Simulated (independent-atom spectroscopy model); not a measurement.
X-ray reflectivity of Nb₂O₅ / InP

Model calculation of the specular X-ray reflectivity by Parratt recursion with Névot-Croce roughness and Henke factors; no beam divergence or background; θ is the grazing angle of incidence, not 2θ. Photon energy 8047.8 eV; layers from the top.

| layer | density (g/cm³) | thickness (nm) | roughness of its top (nm) |
| --- | --- | --- | --- |
| Nb₂O₅ | 4.52 | 6.05 | 0.3 |
| InP | 4.81 | substrate | 0.85 |

(θ (°), log₁₀ R): (0.100, -0.01), (0.150, -0.02), (0.200, -0.04), (0.250, -0.07), (0.300, -0.30), (0.350, -0.98), (0.400, -1.41), (0.450, -1.73), (0.500, -1.99), (0.550, -2.20), (0.600, -2.38), (0.650, -2.53), (0.700, -2.66), (0.750, -2.78), (0.800, -2.90), (0.850, -3.01), (0.900, -3.12), (0.950, -3.23), (1.000, -3.34), (1.050, -3.45), (1.100, -3.55), (1.150, -3.65), (1.200, -3.74), (1.250, -3.82), (1.300, -3.90), (1.350, -3.97), (1.400, -4.04), (1.450, -4.11), (1.500, -4.18), (1.550, -4.24), (1.600, -4.31), (1.650, -4.38), (1.700, -4.45), (1.750, -4.52), (1.800, -4.58), (1.850, -4.65), (1.900, -4.71), (1.950, -4.77), (2.000, -4.83), (2.050, -4.89), (2.100, -4.95), (2.150, -5.00), (2.200, -5.06), (2.250, -5.12), (2.300, -5.17), (2.350, -5.23), (2.400, -5.29), (2.450, -5.34), (2.500, -5.40), (2.550, -5.45), (2.600, -5.51), (2.650, -5.56), (2.700, -5.61), (2.750, -5.67), (2.800, -5.72), (2.850, -5.77), (2.900, -5.83), (2.950, -5.88), (3.000, -5.93), (3.050, -5.99)

The reflectivity stays below one half from 0.35° on. Away from its ends the grid shows no minima deeper than 0.02 in log₁₀ R, and log₁₀ R is -6.0 at 3.05°.
